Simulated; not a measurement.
Ca2Nb2O6F: field gradients at two levels of theory

Cell: an entry of the Crystallography Open Database (COD) whose atoms were relaxed with PBE, the cell held.

Space group Fd-3m:1 (No. 227); a = 10.3930 Å.

| site | Wyckoff | site symmetry | x | y | z |
| --- | --- | --- | --- | --- | --- |
| Ca | 16d | .-3m | 0.1250 | 0.1250 | 0.6250 |
| Nb | 16c | .-3m | 0.6250 | 0.6250 | 0.1250 |
| O | 48f | 2.mm | 0.2933 | 0.5000 | 0.0000 |
| F | 8b | -43m | 0.0000 | 0.0000 | 0.5000 |

One atom of each set is listed; the run and its k-mesh use a cell of 22 atoms with edges of 7.35, 7.35, 7.35 Å.

First run. Computed with an electronic-structure code: DFT, PBE, plane waves and PAW, scalar-relativistic, 420 eV cutoff, Γ-centred 6×6×6 k-points, Fermi–Dirac smearing 0.05 eV.

```csv
site,V_zz (10²¹ V/m²),η
Ca,-0.86,0.00
Nb,8.84,0.00
O,-0.56,0.25
```

Second run. The same atoms and settings, except that the functional is r2SCAN and the cutoff is 500 eV.

Task: Given the first result, estimate the second.

Result: 

```tsv
site	V_zz	η	change of V_zz
Ca	-0.91	0.00	-0.05
Nb	8.10	0.00	-0.74
O	-0.61	0.06	-0.05
```

The largest change of V_zz is on Nb, from 8.84 to 8.10. In per cent, |V_zz| changes by -8 on Nb (all sites that start above 2). Where |V_zz| stays above 0.1, η moves most on O, from 0.25 to 0.06. Sites without a gradient aren't listed.

With no gap above 0.1 eV, as in a metal, the gradients can converge slowly in k. Without spin–orbit coupling (the program notes it for Nb) the gradients can shift by some per cent, and by up to a factor of two, as the program warns. Semilocal functionals can leave a metal where correlation in the d or f shell opens a gap in the real compound, and that would change the values at and beside Nb.

Timing: of two timed runs behind this (inputs of 22 atoms), the shorter needed 2 min of wall time and the longer 3 min, on 2 threads of Arm Neoverse N1. Launch command: `dft run input.yaml --threads 2 --pin off --max-ram 5120MiB --backend cpu --events-out ev --progress --plain --runs-dir out`. The hosts were shared, and the program was a development build.
